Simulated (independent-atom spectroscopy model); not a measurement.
X-ray reflectivity of Sn / Ti / LiF / Si

Model calculation of the specular X-ray reflectivity by Parratt recursion with Névot-Croce roughness and Henke factors; no beam divergence or background; θ is the grazing angle of incidence, not 2θ. Photon energy 10000 eV; layers from the top.

```
layer  density (g/cm³)  thickness (nm)  roughness of its top (nm)
   Sn             6.61            15.2                       0.84
   Ti             4.13            53.3                       0.81
  LiF             2.51            2.06                       0.31
   Si             2.33       substrate                       0.69
```

(θ (°), log₁₀ R): (0.060, -0.02), (0.070, -0.02), (0.080, -0.02), (0.090, -0.02), (0.100, -0.03), (0.110, -0.03), (0.120, -0.03), (0.130, -0.04), (0.140, -0.04), (0.150, -0.04), (0.160, -0.05), (0.170, -0.05), (0.180, -0.06), (0.190, -0.07), (0.200, -0.07), (0.210, -0.08), (0.220, -0.09), (0.230, -0.12), (0.240, -0.14), (0.250, -0.18), (0.260, -0.23), (0.270, -0.27), (0.280, -0.37), (0.290, -0.47), (0.300, -0.55), (0.310, -0.72), (0.320, -0.97), (0.330, -1.09), (0.340, -1.25), (0.350, -1.63), (0.360, -1.80), (0.370, -1.64), (0.380, -1.70), (0.390, -1.87), (0.400, -1.72), (0.410, -1.57), (0.420, -1.61), (0.430, -1.78), (0.440, -1.83), (0.450, -1.73)

The reflectivity stays below one half from 0.28° on. Away from its ends the grid shows 3 minima deeper than 0.02 in log₁₀ R, and log₁₀ R is -1.7 at 0.45°.
